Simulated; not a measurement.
Given:

Fe$_{3}$Rh:
```cif
data_Fe3Rh
_chemical_formula_sum 'Fe3 Rh1'
_space_group_name_H-M_alt 'P 1'
_space_group_IT_number 1
_cell_length_a 4.14513
_cell_length_b 4.14513
_cell_length_c 4.14513
_cell_angle_alpha 60.000
_cell_angle_beta 60.000
_cell_angle_gamma 60.000
loop_
_space_group_symop_operation_xyz
  'x, y, z'
loop_
_atom_site_label
_atom_site_type_symbol
_atom_site_fract_x
_atom_site_fract_y
_atom_site_fract_z
_atom_site_occupancy
Fe1 Fe 0.75000 0.75000 0.75000 1
Fe2 Fe 0.25000 0.25000 0.25000 1
Fe3 Fe 0.00000 0.00000 0.00000 1
Rh1 Rh 0.50000 0.50000 0.50000 1
```
The run is spin-polarised.

This is the r²SCAN-relaxed structure.

### Question
All from r²SCAN in a plane-wave PAW code, unless another level is named. Give the magnetic order.

### Answer
ferromagnetic.

Space group Fm-3m. The first step of the workflow began from a Materials Project structure, measured or hypothetical; the Crystallography Open Database copy checked does not list it. With Fe and Rh taken as one species the cell has the higher symmetry Im-3m, so it may be an ordered model of a mixed-site phase. Its standing as an ambient phase is unchecked. The cell was relaxed with r²SCAN under the symmetry of its start; whether a distortion lowers the energy is not shown. The final state is ferromagnetic, chosen from 5 collinear starts compared on coarse meshes (ties went to the first, and starts can fall back to one state), not a proven ground state. Other orbital occupations within this spin state were not tried. For itinerant 3d metals, meta-GGAs of the SCAN family and hybrids are commonly reported to give too large moments.

Potentials: the later of the program's two PAW sets.
